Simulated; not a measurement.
GaS:
```yaml
crystal:
  lattice:
    - [3.57998, 0.00000, 0.00000]
    - [-1.78999, 3.10035, 0.00000]
    - [0.00000, 0.00000, 15.59083]
  atoms:
    - { symbol: Ga, position: [0.33333, 0.66667, 0.17187] }
    - { symbol: Ga, position: [0.66667, 0.33333, 0.67187] }
    - { symbol: Ga, position: [0.33333, 0.66667, 0.32813] }
    - { symbol: Ga, position: [0.66667, 0.33333, 0.82813] }
    - { symbol: S, position: [0.33333, 0.66667, 0.60340] }
    - { symbol: S, position: [0.66667, 0.33333, 0.10340] }
    - { symbol: S, position: [0.33333, 0.66667, 0.89660] }
    - { symbol: S, position: [0.66667, 0.33333, 0.39660] }
```

x, y and z are the axes in which the lattice vectors are written.

Task: Give the high-frequency dielectric tensor and the Born effective charge tensors of the independent atoms from DFPT, DFT-r²SCAN+D4 with PAW potentials.

Result: 
ε∞:
```
6.35  0.00  0.00
0.00  6.35  0.00
0.00  0.00  4.89
```
Z* of atom 1 (Ga), rows: field, columns: displacement, in e:
```
2.26  0.00  0.00
0.00  2.26  0.00
0.00  0.00  0.97
```
Z* of atom 5 (S), rows: field, columns: displacement, in e:
```
-2.26   0.00   0.00
 0.00  -2.26   0.00
 0.00   0.00  -0.97
```

Static charges for comparison (Bader): Ga1 +0.88, S5 -0.88 e. Born charges measure polarisation by displacement and can exceed these by far.

Space group P6_3/mmc. Symmetry was held in the r²SCAN+D4 relaxation; phonons on a q-mesh show no instability. Spin–orbit coupling is left out wherever it is not named.

Potentials: the later of the program's two PAW sets.
